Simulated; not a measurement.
A starting guess for OsC:

```xyz
2
Lattice="0.0000 2.1652 2.1652 2.1652 0.0000 2.1652 2.1652 2.1652 0.0000" Properties=species:S:1:pos:R:3 pbc="T T T"
Os     0.0000     0.0000     0.0000
C      2.1652     2.1652     2.1652
```

Problem. What pressure does DFT-PBE with PAW potentials find here?

Solution. 5.7 GPa.

Problem. Cell and atoms are relaxed under the start's symmetry. What changes?

Solution. The volume grows by 1.6 % and the energy changes by -3 meV/atom; space group Fm-3m. Structure at the end of this first relaxation, on a coarse k-mesh:
```xyz
2
Lattice="0.0000 2.1765 2.1765 2.1765 0.0000 2.1765 2.1765 2.1765 0.0000" Properties=species:S:1:pos:R:3 pbc="T T T"
Os     0.0000     0.0000     0.0000
C      2.1765     2.1765     2.1765
```

The start of the workflow was typed in or built on a structure type; neither database checked (COD, Materials Project) lists it. Its standing as an ambient phase is unchecked. Symmetry was held in the PBE relaxation; whether a distortion lowers the energy is not shown. The run is not spin-polarised. Its formation energy is positive at this level, so the cell may be metastable or incomplete. Scalar-relativistic: spin–orbit coupling is off unless named, which matters more the heavier the elements.

Potentials: the earlier of the program's two PAW sets.
